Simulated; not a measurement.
YCu (CsCl type, Pm-3m) at seven volumes, DFT-PBEsol with PAW potentials, scaled uniformly. One row is withheld.

```csv
V (Å³/atom),P (GPa)
18.272,8.92
18.874,5.47
19.477,?
20.079,0.00
20.681,-2.17
21.284,-4.04
21.886,-5.65
```

**Question.** Fit the shown pressures and predict the withheld one.

**Answer.** P = (3/2)B₀(x^(7/2) − x^(5/2))[1 + (3/4)(B′ − 4)(x − 1)] with x = (V₀/V)^(2/3). Least squares on the six rows gives V₀ = 20.079 Å³/atom, B₀ = 78.0 GPa, B′ = 4.07. At V = 19.477, x = 1.0205 and P = 2.53 GPa. The run itself gave 2.53 GPa.

The workflow started from a Materials Project entry (that database holds measured and hypothetical structures alike); the Crystallography Open Database copy checked does not list it. CsCl-type YCu is a known ordered intermetallic, with Y and Cu on separate sites. The PBEsol relaxation kept the symmetry of its start; of distortions, only those at the zone centre were tested. No spin polarisation was allowed.

Potentials: the later of the program's two PAW sets.
